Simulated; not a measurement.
ZnSnN₂ (space group Pna2_1)

```
CELL_PARAMETERS angstrom
      5.83359     0.00000     0.00000
      0.00000     6.71310     0.00000
      0.00000     0.00000     5.46672
ATOMIC_POSITIONS crystal
  Zn 0.58300 0.87494 0.99907
  Zn 0.41700 0.12506 0.49907
  Zn 0.91700 0.37494 0.49907
  Zn 0.08300 0.62506 0.99907
  Sn 0.58841 0.37513 0.99934
  Sn 0.41159 0.62487 0.49934
  Sn 0.91159 0.87513 0.49934
  Sn 0.08841 0.12487 0.99934
  N  0.58341 0.37311 0.37942
  N  0.41659 0.62689 0.87942
  N  0.91659 0.87311 0.87942
  N  0.08341 0.12689 0.37942
  N  0.57885 0.87697 0.37217
  N  0.42115 0.12303 0.87217
  N  0.92115 0.37697 0.87217
  N  0.07885 0.62303 0.37217
```

This relaxed cell (volume V₀) is scaled evenly in all directions, its shape held. The atoms relax within the cell's symmetry.

Method: PBEsol (plane waves to 420 eV, PAW, scalar-relativistic). k mesh 5×4×5 (Γ-centred), Fermi-Dirac smearing 0.05 eV. The energy includes the smearing's −TS. With the shape held, the modulus is that of even scaling; a crystal free to change shape is softer. This structure of ZnSnN2 comes from the Materials Project and wasn't matched to a measured cell, so whether it has been observed is unchecked. ZnSnN2 was relaxed with its symmetry unable to fall. The zero of ΔE is the relaxed starting cell.

| V (Å³/atom) | ΔE (meV/atom) |
|---|---|
| 12.042 | 74.7 |
| 12.265 | 50.2 |
| 12.488 | 31.1 |
| 12.711 | 16.9 |
| 12.934 | 7.3 |
| 13.157 | 1.8 |
| 13.380 | 0.0 |
| 13.603 | 1.7 |
| 13.826 | 6.4 |
| 14.049 | 14.0 |
| 14.272 | 24.2 |
| 14.495 | 36.8 |
| 14.718 | 51.5 |

### Question
What is the fitted pressure derivative B₀′?

### Answer
4.6.

### Question
What bulk modulus at fixed cell shape B₀ follows from a third-order Birch-Murnaghan fit?

### Answer
147 GPa. Check by three points about V = 13.380 Å³/atom, step 0.223: d²E/dV² ≈ (1.8 − 2·0.0 + 1.7) meV / 0.223² = 0.0704 eV/Å⁶, and V·d²E/dV² × 160.2 = 151 GPa.

(A scan under strain: stresses follow from slopes of the energy per volume, elastic moduli from its curvatures.)
